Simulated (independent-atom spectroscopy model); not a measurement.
Cs₂CaH₄: microprobe k-ratios

Material: Cs₂CaH₄, density 3.133 g/cm³ (from a DFT-relaxed cell). k-ratios are calculated against notional pure-element standards by Monte Carlo with 8000 tracks; absorption is included, secondary fluorescence is not, and H to Be give no line.

Beam 20 keV at normal incidence, take-off angle 52.5°.

```csv
line,mass share (%),k-ratio,k / mass fraction,escaping fraction,mean depth (nm)
Cs Lα,85.8,0.785,0.92,0.88,790
Ca Kα,12.9,0.140,1.08,0.87,820
```

Run: 1.0 s of CPU time on 1 thread of Intel(R) Xeon(R) Processor @ 2.60GHz (shared host), peak memory 0.87 GiB. The time includes the standards where they had not yet been cached.
